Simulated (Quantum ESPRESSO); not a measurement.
```
BN
1.0
    2.54266     0.00000     0.00000
   -1.27133     2.20200     0.00000
    0.00000     0.00000    13.00000
B N
1 1
Direct
  0.00000   0.00000   0.00000
  0.33333   0.66667   0.00000
```

The PBEsol cell relaxed from Materials Project entry mp-685145 was given a biaxial strain of +1.5 % in the plane, and the atoms were relaxed again, with the Coulomb interaction truncated along z.

Question: What does norm-conserving PBEsol (Quantum ESPRESSO, 84 Ry, without SOC) give for the electronic structure near the Fermi level?

Answer: The PBEsol gap is direct, 4.54 eV at K. The valence-band maximum lies 5.95 eV below the vacuum level.
